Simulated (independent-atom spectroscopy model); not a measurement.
**Electron backscattering and penetration of Ce₂Ge₃Rh**

Material: Ce₂Ge₃Rh, density 7.769 g/cm³ (from a DFT-relaxed cell). Monte Carlo simulation with 6000 electron tracks, free-atom Dirac elastic cross sections and the Joy-Luo stopping power; no straggling, secondaries or channelling.

Input settings:

```yaml
task: "sem"
elements: ["Ce", "Ge", "Rh"]
counts: [2, 3, 1]
density: 7.769   # g/cm^3
beam_energy: [7, 10, 15]   # keV
tilt: 45   # deg
```

Beam tilt 45° from the normal.

```csv
beam (keV),backscatter coefficient,mean exit energy / beam energy,depth holding 99 % of tracks (nm),median deposition depth (nm),radius holding 90 % of exits (nm)
7,0.47,0.75,220,59,120
10,0.47,0.77,390,100,220
15,0.48,0.77,740,210,420
```

Run: 0.95 s of CPU time on 1 thread of Intel(R) Xeon(R) Processor @ 2.60GHz (shared host), peak memory 0.87 GiB.
